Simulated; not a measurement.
C in space group P6_222 (No. 180; C on 3c) at seven volumes, PBE in a plane-wave PAW code, shape and atoms relaxed at each. One row is withheld.

```
V (Å³/atom)  P (GPa)  gap on the k-mesh (eV)
-----------  -------  ----------------------
4.995          48.22                    1.75
5.159          29.74                    1.82
5.324              ?                       ?
5.489           0.00                    1.94
5.653         -11.91                    2.00
5.818         -22.20                    2.05
5.983         -31.06                    2.09
```

**Question.** Fit the shown pressures and predict the withheld one.

**Answer.** P = (3/2)B₀(x^(7/2) − x^(5/2))[1 + (3/4)(B′ − 4)(x − 1)] with x = (V₀/V)^(2/3). Least squares on the six rows gives V₀ = 5.488 Å³/atom, B₀ = 426 GPa, B′ = 3.89. At V = 5.324, x = 1.0204 and P = 13.71 GPa. The run itself gave 13.79 GPa.

**Question.** Do the same for the gap.

**Answer.** A parabola in y = ln(V/V₀) gives E_g = 1.94 + (1.9)y + (-2)y² eV; at y = -0.0303 that is 1.88 eV. The run gave 1.88 eV.

The start of the workflow was typed in or built on a structure type; neither database checked (COD, Materials Project) lists it. It is not the phase usual at ambient conditions (space group No. 194, 227). The cell was relaxed with PBE under the symmetry of its start; its stability against distortions is not shown here.

Potentials: the earlier of the program's two PAW sets.
